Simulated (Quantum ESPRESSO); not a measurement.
Field gradients of KAl(MoO4)2 from a PBE PAW density (pw.x of a modified build of Quantum ESPRESSO, JTH datasets) with the all-electron reconstruction of Petrilli and co-workers. The input of pw.x:

```
&CONTROL
  calculation = 'scf'
  prefix = 'x'
  pseudo_dir = './pseudo'
  outdir = './out'
  tprnfor = .true.
/
&SYSTEM
  ibrav = 0
  nat = 12
  ntyp = 4
  ecutwfc = 45
  ecutrho = 180
  occupations = 'fixed'
  nbnd = 48
/
&ELECTRONS
  conv_thr = 1e-11
/
ATOMIC_SPECIES
K 39.098 K.GGA_PBE-JTH.UPF
Al 26.982 Al.GGA_PBE-JTH.UPF
Mo 95.950 Mo.GGA_PBE-JTH.UPF
O 15.999 O.GGA_PBE-JTH.UPF
CELL_PARAMETERS angstrom
    5.637900162814     0.000000000000     0.000000000000
   -2.818950081407     4.882564764998     0.000000000000
    0.000000000000     0.000000000000     7.318330000000
ATOMIC_POSITIONS crystal
K      0.000000000000     0.000000000000     0.500000000000
Al     0.000000000000     0.000000000000    -0.000000000000
Mo     0.666666666667     0.333333333333     0.229700000000
Mo     0.333333333333     0.666666666667     0.770300000000
O      0.157070000000     0.842930000000     0.845680000000
O      0.842930000000     0.157070000000     0.154320000000
O      0.157070000000     0.314140000000     0.845680000000
O      0.842930000000     0.685860000000     0.154320000000
O      0.685860000000     0.842930000000     0.845680000000
O      0.314140000000     0.157070000000     0.154320000000
O      0.666666666667     0.333333333333     0.468940000000
O      0.333333333333     0.666666666667     0.531060000000
K_POINTS automatic
5 5 3 0 0 0
```
The geometry is a computed Materials Project entry, not a measured one. It is KAl(MoO4)2 in P-3m1; whether this form has been observed was not checked. Stability against distortions was not tested. Forces on the atoms reach 0.96 eV/Å at this level. The run has no spin polarisation.

Vzz is the sum of three terms, each taken along its main axis: the smooth valence density, the ions (nucleus and frozen core) with the augmentation charges of all other spheres, and the all-electron minus smooth density in the atom's own sphere. The split hangs on the datasets.  Cores are frozen. Against all-electron runs on small test molecules, this scheme's |Vzz| missed by +10 % on K, +6 % on Mo, −2 to +6 % on O.

| site | smooth valence density | ions and other spheres | own sphere | Vzz (a.u.) |
|---|---|---|---|---|
| K (atom 1) | -0.123 | 0.110 | ? | ? |
| Mo (atoms 3, 4) | -0.003 | -0.004 | ? | ? |
| O1 (atoms 5, 6, 7, 8, 9, 10) | -0.525 | 0.648 | ? | ? |
| O2 (atoms 11, 12) | -0.422 | 0.487 | ? | ? |

Q: Some entries are withheld; supply them.

A: 
- K (atom 1), own sphere: -0.176
- K (atom 1), Vzz (a.u.): -0.189
- Mo (atoms 3, 4), own sphere: 0.367
- Mo (atoms 3, 4), Vzz (a.u.): 0.360
- O1 (atoms 5, 6, 7, 8, 9, 10), own sphere: 0.300
- O1 (atoms 5, 6, 7, 8, 9, 10), Vzz (a.u.): 0.423
- O2 (atoms 11, 12), own sphere: 0.057
- O2 (atoms 11, 12), Vzz (a.u.): 0.122
